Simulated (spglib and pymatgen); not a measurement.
```cif
data_F4Mn2
_chemical_formula_sum 'Mn2 F4'
_space_group_name_H-M_alt 'P42/mnm'
_space_group_IT_number 136
_space_group_name_Hall '-P 4n 2n'
_cell_length_a 4.87306
_cell_length_b 4.87306
_cell_length_c 3.31043
_cell_angle_alpha 90.000
_cell_angle_beta 90.000
_cell_angle_gamma 90.000
loop_
_atom_site_label
_atom_site_type_symbol
_atom_site_symmetry_multiplicity
_atom_site_Wyckoff_symbol
_atom_site_fract_x
_atom_site_fract_y
_atom_site_fract_z
_atom_site_occupancy
Mn1 Mn 2 a 0.00000 0.00000 0.00000 1
F1 F 4 f 0.30483 0.30483 0.00000 1
```

Q: What layers does a cut along (110) meet, and what is the surface unit cell?

A: Surface mesh 3.310 Å × 6.892 Å, angle 90.0°, area 22.81 Å². The stacking repeats (up to a lateral shift) every 3.446 Å. Layers (atoms within 0.1 Å grouped), per mesh:

```
layer  height (Å)   atoms  formal charge  gap to next (Å)
-----  ----------  ------  -------------  ---------------
1            0.00  Mn2 F2             +2             1.35
2            1.35       F             -1             0.76
3            2.10       F             -1             1.35
```

With formal charges Mn +2, F -1: the layers are charged, but a repeat unit that starts at layer 3 has no dipole, Tasker type II (non-polar for that cut).

Structure: Materials Project mp-560902, relaxed with DFT. By spglib and pymatgen, symprec 0.01 Å.
